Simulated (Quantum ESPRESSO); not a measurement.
```
CELL_PARAMETERS angstrom
      5.47800     0.00000     0.00000
      0.00000     5.47800     0.00000
      0.00000     0.00000     5.64400
ATOMIC_POSITIONS crystal
  Cs 0.00000 0.00000 0.00000
  Ge 0.50000 0.50000 0.50000
  Br 0.50000 0.50000 0.00000
  Br 0.00000 0.50000 0.50000
  Br 0.50000 0.00000 0.50000
```
The cell was made here from a computed Materials Project entry: strained by +2 % along the cube axis and by -1 % across it, atoms relaxed (PBE without dispersion, pw.x of a modified build of Quantum ESPRESSO, symmetry kept). The parent is CsGeBr3 in Pm-3m; whether this form has been observed was not checked. Stability against distortions was not tested.

A lattice sum over point charges, one formal value an element (Cs +1, Ge +2, Br -1), with no Sternheimer factor, costs far less than a self-consistent run. Taken along the main axis of each site's self-consistent tensor, it gives:

```json
[
 {"site": "Cs (atom 1)", "V along that axis, point charges (a.u.)": "0.000"},
 {"site": "Ge (atom 2)", "V along that axis, point charges (a.u.)": "0.002"},
 {"site": "Br1 (atom 3)", "V along that axis, point charges (a.u.)": "0.034"},
 {"site": "Br2 (atoms 4, 5)", "V along that axis, point charges (a.u.)": "0.040"}
]
```

### Question
How do the values of PBE PAW (JTH datasets; density from pw.x of Quantum ESPRESSO, gradients reconstructed from it by a script) compare?

### Answer
```csv
site,"Vzz, PAW (a.u.)",PAW over point charges
Cs,0.032,–
Ge,0.184,–
Br1,2.806,84
Br2,2.804,71
```
  Cores are frozen. Against all-electron runs on small test molecules, this scheme's |Vzz| missed by −5 % on Br. Cs, Ge had no test against all-electron runs. Spin–orbit coupling is left out, a limit on Cs.
